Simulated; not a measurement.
Na5TlTe3 and its competing phases

These are results of DFT PBE, scalar-relativistic, plane waves, PAW, not measurements. Settings: cutoff 420 eV, Γ-centred meshes spaced at most about 0.3 Å⁻¹, and about 0.25 Å⁻¹ or finer for metals (2π included), Gaussian smearing. No spin polarisation.

The zero of energy is the elements' standard structures at the same level; no fitted shifts are applied.

These are static total energies at zero pressure. Spin–orbit coupling, which can matter for Te and Tl, is left out. The reference form of Te is held partly by dispersion forces, which this level lacks.

The competitors are the elements and 11 reference phases of this chemical system (from databases or known types, among them Na2Te, Na2Tl, Na3Tl, Na3Tl4, NaTe3, NaTl, NaTl3, Tl2Te), relaxed at the same level; other known phases may be missing.

The candidate was reached from: Lu3Ga5Ni type (P-62m).

```cif
data_structure
_symmetry_space_group_name_H-M 'P-62m'
_symmetry_Int_Tables_number 189
_cell_length_a 8.7614
_cell_length_b 8.7614
_cell_length_c 3.9048
_cell_angle_alpha 90.000
_cell_angle_beta 90.000
_cell_angle_gamma 120.000
_cell_volume 259.58
loop_
_atom_site_label
_atom_site_type_symbol
_atom_site_symmetry_multiplicity
_atom_site_Wyckoff_symbol
_atom_site_fract_x
_atom_site_fract_y
_atom_site_fract_z
_atom_site_occupancy
Na1 Na 3 f 0.29684 0.00000 0.00000 1
Na2 Na 2 c 0.66667 0.33333 0.00000 1
Tl1 Tl 1 b 0.00000 0.00000 0.50000 1
Te1 Te 3 g 0.61648 0.00000 0.50000 1
```

The lowest competing mixture at this composition:

| phase | space group | source | share of atoms | ΔE_f (eV/atom) |
| --- | --- | --- | --- | --- |
| Na2Te | Fm-3m (No. 225) | COD | 0.8333 | -0.940 |
| Tl2Te | C2/c (No. 15) | Materials Project | 0.1667 | -0.300 |

**Question.** What are the hull's energy here, the candidate's formation energy and its margin?

**Answer.** The hull lies at -0.833 eV/atom, the weighted sum of the last column. The candidate has -0.588 eV/atom, which is 0.24 eV/atom above it (0.25 eV/atom from unrounded values). The candidate matches no cell in the subsets of the Crystallography Open Database and the Materials Project at hand. The margin is far too high for a likely synthesis.
